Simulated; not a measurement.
SnO2 (rutile): energy over volume and axial ratio

SnO2 (rutile)

```cif
data_O4Sn2
_chemical_formula_sum 'Sn2 O4'
_space_group_name_H-M_alt 'P42/mnm'
_space_group_IT_number 136
_space_group_name_Hall '-P 4n 2n'
_cell_length_a 4.75851
_cell_length_b 4.75851
_cell_length_c 3.20013
_cell_angle_alpha 90.000
_cell_angle_beta 90.000
_cell_angle_gamma 90.000
loop_
_atom_site_label
_atom_site_type_symbol
_atom_site_symmetry_multiplicity
_atom_site_Wyckoff_symbol
_atom_site_fract_x
_atom_site_fract_y
_atom_site_fract_z
_atom_site_occupancy
Sn1 Sn 2 a 0.00000 0.00000 0.00000 1
O1 O 4 f 0.30590 0.30590 0.00000 1
```

The relaxed cell is deformed in two ways at once: its volume V is scaled, and at that volume it is stretched along z (the c axis of the conventional cell) so that c/a changes. Fractional atomic positions are held.

Method: r2SCAN (plane waves to 500 eV, PAW, scalar-relativistic). k mesh 7×7×10 (Γ-centred), Fermi-Dirac smearing 0.05 eV. E stands for the smeared free energy. Compression counts positive. As the atoms are clamped, bonds stretch with the cell, which overstates energies and stresses. SnO2 was relaxed with its symmetry unable to fall. The PAW data are the program's earlier set. ΔE is measured from the relaxed starting cell.

ΔE (meV/atom), with V/V₀ across and (c/a)/(c/a)₀ down:

```
(c/a)/(c/a)₀ \ V/V₀  0.920  0.960  1.000  1.040  1.080
-------------------  -----  -----  -----  -----  -----
0.880                220.4  146.1  107.5   97.8  111.1
0.940                106.0   47.9   24.0   27.3   52.4
1.000                 61.0   14.1    0.0   12.1   44.9
1.060                 67.9   27.6   19.2   36.1   73.1
1.120                113.6   75.8   69.3   87.6  125.6
```

σxx (GPa), with V/V₀ across and (c/a)/(c/a)₀ down:

```csv
(c/a)/(c/a)₀ \ V/V₀,0.920,0.960,1.000,1.040,1.080
0.880,15.0,4.4,-4.0,-10.7,-15.9
0.940,17.2,6.4,-2.2,-9.0,-14.3
1.000,19.9,8.8,0.0,-7.0,-12.5
1.060,23.1,11.7,2.5,-4.8,-10.5
1.120,26.8,15.0,5.4,-2.2,-8.3
```

Key numbers:

| Item | Result |
|---|---|
| Modulus against c/a change at fixed volume, (3/4V)·∂²E/∂(ln c/a)² (fit, atoms clamped) | 118 GPa, an upper bound as the atoms could relax |
| Lowest place on the grid | V/V₀ = 1.000, (c/a)/(c/a)₀ = 1.000 (0.0 meV/atom) |
| Highest place on the grid | V/V₀ = 0.920, (c/a)/(c/a)₀ = 0.880 (220.4 meV/atom) |

(A scan under strain: stresses follow from slopes of the energy per volume, elastic moduli from its curvatures.)
